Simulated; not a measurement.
FrCl (zincblende structure)

The computed numbers are results of PBEsol, scalar-relativistic (no spin polarisation) in a plane-wave PAW code at 600 eV, Γ-centred 6×6×6 mesh, 0.05 eV Gaussian smearing; PAW files: the program's generated set soft_2.

```
Fr Cl
1.0
     0.00000    3.90647    3.90647
     3.90647    0.00000    3.90647
     3.90647    3.90647    0.00000
Fr Cl
1 1
Direct
  0.00000 0.00000 0.00000
  0.25000 0.25000 0.25000
```

The structure was built from a prototype; whether the compound forms in it isn't claimed.

The cell above was scaled in volume, its shape and atoms being fixed by the lattice's symmetry. Energies are counted from the cell above.

Cell and atoms are those of this level's equilibrium.

| V (Å³/atom) | ΔE (meV/atom) | P from the stress (GPa) |
| --- | --- | --- |
| 57.230 | 3.17 | 0.43 |
| 58.422 | 0.81 | 0.21 |
| 59.615 | 0.00 | 0.01 |
| 60.807 | 0.57 | -0.16 |
| 61.999 | 2.35 | -0.32 |

Problem. Do the energies and the pressures agree? Compare −ΔE/ΔV between neighbouring points (1 meV/Å³ = 0.1602 GPa) with the mean of their pressures.

Solution. 
| interval (Å³/atom) | −ΔE/ΔV (GPa) | mean P (GPa) |
| --- | --- | --- |
| 57.23 to 58.42 | 0.3 | 0.3 |
| 58.42 to 59.61 | 0.1 | 0.1 |
| 59.61 to 60.81 | -0.1 | -0.1 |
| 60.81 to 62.00 | -0.2 | -0.2 |
They differ by 0.00 GPa at most.

Problem. What do the two routes give for V0, B0 and B0′?

Solution. A third-order Birch–Murnaghan fit of the energies: V0 = 59.70 Å³/atom, B0 = 9.2 GPa, B0′ = 4.9. A polynomial of P in ln V, with B = −dP/d ln V at P = 0: V0 = 59.70 Å³/atom, B0 = 9.2 GPa, B0′ = 4.9.

B0·V0 = 9.2 GPa × 59.70 Å³ = 3.41 eV/atom sets the scale: near the minimum ΔE ≈ ½ B0 V0 x², with x = V/V0 − 1, and a pressure of 0.09 GPa squeezes the volume by about 1 %. At the ends of the curve: x = −4.1 % predicts 2.9 meV/atom and the run gives 3.2; x = +3.9 % predicts 2.5 meV/atom and the run gives 2.4. The lopsidedness is anharmonic: atoms resist being pushed together more than being pulled apart.

For elements this heavy, spin–orbit coupling would shift levels and gaps; it isn't included here. The program warned that the potential is rough where the density is thin (voids or gaps), so long spacings are poorly fixed.

Run times: 5 of the runs behind this (PBEsol single point; inputs of 2 atoms) took 1.5 to 7.9 s of wall time each (median 1.5 s), on 4 threads (processor not recorded). Launch command: `dft run input.yaml --threads 4 --pin off --max-ram 4096MiB --backend cpu --events-out ev --progress --plain --runs-dir out`. The program was a development build.
